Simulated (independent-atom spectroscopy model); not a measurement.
Calculated: angle-resolved photoelectron peak ratio of a uniform film on a substrate, with effective attenuation lengths from TPP-2M inelastic mean free paths (nominal band gaps) corrected for elastic scattering by the single-scattering albedo, Dirac-Hartree-Slater cross sections, magic-angle geometry in the dipole approximation. Angles are from the surface normal. Film La₂O₃ (6.5 g/cm³) on SrTiO₃ (5.12 g/cm³), photon energy 9251.7 eV, peaks La 2p3/2 (film) and Ti 1s (substrate).

Attenuation lengths: 4.80 nm for the film peak in the film, 5.37 nm for the substrate peak in the film and 5.83 nm in the substrate.

Task: The model is R = R∞·[1 − exp(−d/(L_f cos θ))]/exp(−d/(L_s cos θ)), with L_f and L_s the lengths of the film and substrate peaks in the film, and R∞ = 2.506 the ratio of the two bulk signals. How thick is the film?

| emission angle (°) | film/substrate ratio |
| --- | --- |
| 0 | 32.1 |
| 10 | 33.5 |
| 20 | 38.3 |
| 30 | 49.0 |
| 40 | 73.6 |
| 45 | 98.3 |
| 50 | 143 |
| 55 | 234 |

Result: d = 14 nm. At normal emission 1 − exp(−d/L_f) = 0.946 and exp(−d/L_s) = 0.0738, which gives R ≈ 32.1.
